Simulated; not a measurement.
A distorted cell of HgF2 (fluorite):

```
CELL_PARAMETERS angstrom
      0.00000     5.45310     5.45310
      2.72655     0.00000     2.72655
      2.72655     2.72655     0.00000
ATOMIC_POSITIONS crystal
  Hg 0.00000 0.00000 0.00000
  Hg 0.50000 0.00000 0.00000
  F  0.37500 0.68110 0.79450
  F  0.87500 0.81890 0.70550
  F  0.12500 0.18110 0.29450
  F  0.62500 0.31890 0.20550
```

All values below come from LDA (plane waves to 420 eV, PAW, scalar-relativistic). k mesh 5×10×10 (Γ-centred), Fermi-Dirac smearing 0.05 eV. Compression counts positive. HgF2 was relaxed with its symmetry unable to fall. Spin-orbit coupling is left out, though Hg is heavy.

Problem. Predict the force on every atom, in eV/Å.

Solution. 
| atom | Fx | Fy | Fz |
|---|---|---|---|
| Hg1 | 0.000 | 0.000 | 0.000 |
| Hg2 | 0.000 | 0.000 | 0.000 |
| F3 | 0.193 | -0.443 | 0.266 |
| F4 | -0.151 | 0.189 | -0.885 |
| F5 | 0.151 | -0.189 | 0.885 |
| F6 | -0.193 | 0.443 | -0.266 |

Problem. What is the stress tensor (GPa)?

Solution. 
```
   2.15     0.23    -0.52
   0.23     2.72     1.21
  -0.52     1.21     4.33
```
The pressure, a third of the trace, is 3.06 GPa.

(For displaced atoms, the force is minus the slope of the energy, and its curvature is a force constant, which sets phonon frequencies.)
